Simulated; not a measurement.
Here is the system:

Rb2MnF5:
```cif
data_F10Mn2Rb4
_chemical_formula_sum 'Rb4 Mn2 F10'
_space_group_name_H-M_alt 'P 1'
_space_group_IT_number 1
_cell_length_a 7.31519
_cell_length_b 7.31519
_cell_length_c 7.31519
_cell_angle_alpha 108.815
_cell_angle_beta 108.815
_cell_angle_gamma 110.792
loop_
_space_group_symop_operation_xyz
  'x, y, z'
loop_
_atom_site_label
_atom_site_type_symbol
_atom_site_fract_x
_atom_site_fract_y
_atom_site_fract_z
_atom_site_occupancy
Rb1 Rb 0.50000 0.00000 0.00000 1
Rb2 Rb 0.50000 0.50000 0.50000 1
Mn1 Mn 0.00000 0.00000 0.00000 1
F1 F 0.25000 0.25000 0.00000 1
F2 F 0.78154 0.00000 0.78154 1
F3 F 0.21846 0.00000 0.21846 1
F4 F 0.50000 0.71846 0.21846 1
F5 F 0.50000 0.28154 0.78154 1
Rb3 Rb 0.00000 0.50000 0.00000 1
Rb4 Rb 0.00000 0.00000 0.50000 1
Mn2 Mn 0.50000 0.50000 0.00000 1
F6 F 0.75000 0.75000 0.00000 1
F7 F 0.28154 0.50000 0.78154 1
F8 F 0.71846 0.50000 0.21846 1
F9 F 0.00000 0.21846 0.21846 1
F10 F 0.00000 0.78154 0.78154 1
```
The run started spin-polarised and ended antiferromagnetic, with the moments of the cell's two Mn atoms opposed.

This is the r²SCAN-relaxed structure.

Q: All from plane-wave PAW r²SCAN, unless another level is named. Predict the conduction-band minimum.

A: at Γ.

Q: Give the weight of the valence-edge state by species (Voronoi cells).

A: Mn 68 %, F 32 %.

Q: Give the valence-band maximum.

A: at P.

Space group P4/mmm. The workflow started from a Materials Project entry (that database holds measured and hypothetical structures alike); the Crystallography Open Database copy checked does not list it. Whether it is the stable phase at ambient conditions was not checked. Symmetry was held in the r²SCAN relaxation, as lowered by the spin order; whether a distortion lowers the energy is not shown. The final state is antiferromagnetic, chosen from 5 collinear starts compared on coarse meshes (ties went to the first, and starts can fall back to one state), not a proven ground state. Other orbital occupations within this spin state were not tried. No Hubbard U is applied. Point labels and valley counts follow the cell and symmetry of the run, lower than the named group. Spin–orbit coupling is left out wherever it is not named.

Potentials: the later of the program's two PAW sets.
